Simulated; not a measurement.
Mg:
```yaml
crystal:
  lattice:
    - [5.84447, 0.00000, 0.00000]
    - [0.00000, 5.84447, 0.00000]
    - [0.00000, 0.00000, 26.00000]
  atoms:
    - { symbol: Mg, position: [0.18243, 0.68243, 0.50000] }
    - { symbol: Mg, position: [0.81757, 0.31757, 0.50000] }
    - { symbol: Mg, position: [0.31757, 0.18243, 0.50000] }
    - { symbol: Mg, position: [0.68243, 0.81757, 0.50000] }
```
The layer is periodic in x and y and isolated along z.

Relaxed with PBE.

Question: All from PBE (plane waves, PAW), unless another level is named. Give the electronic character.

Answer: metallic.

Question: Next, the work function?

Answer: 3.52 eV.

Space group P4/mbm. The layer was typed in or built on a layer type; whether it exists free-standing was not checked. It is flat by the symmetry kept. The cell was relaxed with PBE under the symmetry of its start; its stability against distortions is not shown here.

Potentials: the later of the program's two PAW sets.
